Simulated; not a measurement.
Na:
Space group P6₃/mmc (No. 194); a = 3.5944 Å, b = 3.5944 Å, c = 5.9657 Å, α = 90.00°, β = 90.00°, γ = 120.00°

| atom | site | symmetry | x | y | z |
|---|---|---|---|---|---|
| Na | 2c | -6m2 | 0.3333 | 0.6667 | 0.2500 |

Relaxed with LDA.

### Question
Decompose the optical modes at the zone centre into irreducible representations, and say which are infrared and Raman allowed.

### Answer
Point group 6/mmm: Γ_opt = B1g + E2g. Infrared: none. Raman: E2g.

### Question
Assign frequencies (DFPT, LDA in a plane-wave PAW code).

### Answer
E2g 56, B1g 135 cm⁻¹.

Subscripts of B labels follow the axes of the standard setting.

Space group P6_3/mmc (hcp (Mg type)). The first step of the workflow began from a Materials Project structure, measured or hypothetical; the Crystallography Open Database files this formula in space group No. 194, but the cells were not matched. It is not the phase usual at ambient conditions (space group No. 229). Symmetry was held in the LDA relaxation; whether a distortion lowers the energy is not shown. As this level gives no gap, phonon frequencies hold no LO–TO term and depend on the k-mesh and smearing (Fermi–Dirac, 0.1 eV here). Axis ratios of metals converge slowly with the k-mesh, so a and c are less sure than the volume.

Potentials: the earlier of the program's two PAW sets. The files were generated under PBE; for other functionals the program regenerates the frozen cores, and for LDA and PBEsol the local potential too.
